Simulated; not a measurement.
B in space group I4_132 (No. 214; B on 8a) at seven volumes, r²SCAN in a plane-wave PAW code, scaled uniformly. One row is withheld.

```csv
V (Å³/atom),P (GPa)
11.355,?
11.729,7.66
12.103,3.58
12.478,0.01
12.852,-3.13
13.226,-5.89
13.601,-8.32
```

**Question.** Fit the shown pressures and predict the withheld one.

**Answer.** P = (3/2)B₀(x^(7/2) − x^(5/2))[1 + (3/4)(B′ − 4)(x − 1)] with x = (V₀/V)^(2/3). Least squares on the six rows gives V₀ = 12.479 Å³/atom, B₀ = 112 GPa, B′ = 3.32. At V = 11.355, x = 1.0649 and these rounded parameters give P = 12.35 GPa. The run itself gave 12.31 GPa; the rounding of B₀ alone can account for a difference of this size, so it is no measure of the fit's quality.

The start of the workflow was typed in or built on a structure type; neither database checked (COD, Materials Project) lists it. It is not the phase usual at ambient conditions (space group No. 166). Symmetry was held in the r²SCAN relaxation; whether a distortion lowers the energy is not shown.

Potentials: the earlier of the program's two PAW sets.
